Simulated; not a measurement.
BN in space group P6_3/mmc (No. 194; B on 2d, N on 2c) at seven volumes, plane-wave PAW LDA, shape and atoms relaxed at each. One row is withheld.

| V (Å³/atom) | P (GPa) |
|---|---|
| 7.923 | 4.26 |
| 8.185 | 2.37 |
| 8.446 | ? |
| 8.707 | 0.00 |
| 8.968 | -0.68 |
| 9.229 | -1.09 |
| 9.491 | -1.33 |

Task: Fit the shown pressures and predict the withheld one.

Result: P = (3/2)B₀(x^(7/2) − x^(5/2))[1 + (3/4)(B′ − 4)(x − 1)] with x = (V₀/V)^(2/3). Least squares on the six rows gives V₀ = 8.707 Å³/atom, B₀ = 27.2 GPa, B′ = 11.76. At V = 8.446, x = 1.0205 and P = 0.98 GPa. The run itself gave 0.97 GPa.

The LDA relaxation kept the symmetry of its start; phonons on a q-mesh show no instability. A crystal of weakly bound layers computed without a dispersion correction: the cell and the soft elastic constants depend strongly on that.

Potentials: the earlier of the program's two PAW sets. The files were generated under PBE; for other functionals the program regenerates the frozen cores, and for LDA and PBEsol the local potential too.
